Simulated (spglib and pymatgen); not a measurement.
Space group Pm-3m (No. 221); a = b = c = 3.9873 Å, α = β = γ = 90.00°

```csv
atom,site,symmetry,x,y,z
Sr,1b,m-3m,0.5000,0.5000,0.5000
Ru,1a,m-3m,0.0000,0.0000,0.0000
O,3d,4/mm.m,0.0000,0.0000,0.5000
```

Describe the stacking of atomic layers parallel to (110) and the surface mesh of an ideal cut.

Surface mesh 3.987 Å × 5.639 Å, angle 90.0°, area 22.48 Å². The stacking repeats (up to a lateral shift) every 2.819 Å. Layers (atoms within 0.1 Å grouped), per mesh:

```csv
layer,height (Å),atoms,formal charge,gap to next (Å)
1,0.00,O2,-4,1.41
2,1.41,O Ru Sr,+4,1.41
```

With formal charges Sr +2, Ru +4, O -2: every repeat unit of whole layers carries a dipole, Tasker type III (polar); the ideal cut needs charge compensation.

Structure: Materials Project mp-4346, relaxed with DFT. Worked out with spglib and pymatgen to 0.01 Å.
